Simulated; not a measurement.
Formation energies at 0 K from DFT-r²SCAN with PAW potentials, against the elements in the same set-up, with no fitted corrections:

```csv
phase,ΔH_f (eV/atom)
"ScAu4, I4/m (Sc on 2a, Au on 8h)",-0.590
"ScAu, CsCl type",-0.877
```

**Question.** Is ScAu2, MoSi2 type, stable against these phases and the elements? Estimate its formation energy too.

**Answer.** Its ΔH_f is -0.888 eV/atom. The lowest competing mixture is 0.56 ScAu4 + 0.44 ScAu (fractions of atoms) at -0.718 eV/atom, so it lies 170 meV/atom below it and is stable within this set. The full set behind this holds at least three quarters of the ordered compounds of these elements in the selection from the Crystallography Open Database that was checked; others could change the result.

Standing as an ambient phase not checked: ScAu2, MoSi2 type; ScAu4, I4/m (Sc on 2a, Au on 8h); ScAu, CsCl type. Perhaps ordered models of mixed-site phases: ScAu4, I4/m (Sc on 2a, Au on 8h). All cells were relaxed under the symmetry of their starts (and spin orders); stability against distortions was not tested throughout. Rows with no word on spin ran without spin polarisation. Spin–orbit coupling is left out wherever it is not named.

Potentials: the later of the program's two PAW sets.

Formation energies count from the lowest solids of the elements computed at the same level, not from gases.
